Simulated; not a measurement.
**SrSnO₃, first-principles data**

SrSnO₃:
```
SrSnO3
1.0
    4.05454     0.00000     0.00000
    0.00000     4.05454     0.00000
    0.00000     0.00000     4.05454
Sr Sn O
1 1 3
Direct
  0.00000   0.00000   0.00000
  0.50000   0.50000   0.50000
  0.00000   0.50000   0.50000
  0.50000   0.50000   0.00000
  0.50000   0.00000   0.50000
```

Space group Pm-3m (No. 221), cubic perovskite; conventional cell a = 4.055 Å, b = 4.055 Å, c = 4.055 Å, α = 90.00°, β = 90.00°, γ = 90.00°.

Method: HSE06 in a plane-wave PAW code. Structure relaxed to zero pressure with the same functional. Other levels are named where they apply.

**Cell and energy**

```json
{
  "volume_per_atom": "13.33 Å³",
  "density": "6.34 g/cm³"
}
```

**Electronic structure**

```json
{
 "band_gap": "3.21 eV (indirect)",
 "valence_band_maximum": "at R",
 "conduction_band_minimum": "at Γ",
 "smallest_direct_gap_on_the_standard_path": "4.03 eV",
 "Gap with spin–orbit coupling": "3.21 eV (at the special points and the edges found without it)"
}
```

**Mechanics**

```json
{
  "Bulk modulus (Birch–Murnaghan fit)": "167 GPa",
  "Pressure derivative B′": "4.6"
}
```

**Charges**

```json
{
  "bader_charges": "Sr +1.66, Sn +2.63, O -1.43 e"
}
```

The cell is a constructed one: a structure type filled with these elements; the Crystallography Open Database files this formula in space group No. 221, but the cells were not matched. Whether it is the stable phase at ambient conditions was not checked. The cell was relaxed with HSE06 under the symmetry of its start; its stability against distortions is not shown here. The hybrid was solved on a coarse mesh, the path and, where they were found, the r²SCAN edge points; its band edges are the extreme levels among these. Spin–orbit coupling is left out wherever it is not named.

Potentials: the later of the program's two PAW sets.
